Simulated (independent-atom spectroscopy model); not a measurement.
X-ray reflectivity of Pd / GaAs

Calculated: specular X-ray reflectivity by Parratt recursion with Névot-Croce roughness and Henke factors; no beam divergence or background; θ is the grazing angle of incidence, not 2θ. Photon energy 8047.8 eV; layers from the top.

```
layer  density (g/cm³)  thickness (nm)  roughness of its top (nm)
   Pd            10.86            36.5                       0.23
 GaAs             5.32       substrate                       0.59
```

```
θ (°)  log₁₀ R
 0.08    -0.01
 0.11    -0.02
 0.14    -0.02
 0.17    -0.03
  0.2    -0.04
 0.23    -0.05
 0.26    -0.05
 0.29    -0.06
 0.32    -0.08
 0.35    -0.09
 0.38    -0.12
 0.41    -0.17
 0.44    -0.30
 0.47    -0.59
  0.5    -0.93
 0.53    -0.98
 0.56    -1.27
 0.59    -1.41
 0.62    -1.35
 0.65    -1.78
 0.68    -1.71
 0.71    -1.66
 0.74    -2.07
 0.77    -2.07
  0.8    -1.90
 0.83    -2.19
 0.86    -2.46
 0.89    -2.17
 0.92    -2.25
 0.95    -2.67
 0.98    -2.54
 1.01    -2.38
 1.04    -2.62
 1.07    -2.94
  1.1    -2.65
 1.13    -2.62
 1.16    -2.97
 1.19    -3.06
 1.22    -2.80
 1.25    -2.88
 1.28    -3.24
 1.31    -3.17
 1.34    -2.97
 1.37    -3.12
  1.4    -3.44
 1.43    -3.28
 1.46    -3.15
 1.49    -3.34
 1.52    -3.60
 1.55    -3.40
```

The reflectivity stays below one half from 0.44° on. Away from its ends the grid shows 10 minima deeper than 0.02 in log₁₀ R, and log₁₀ R is -3.4 at 1.55°.
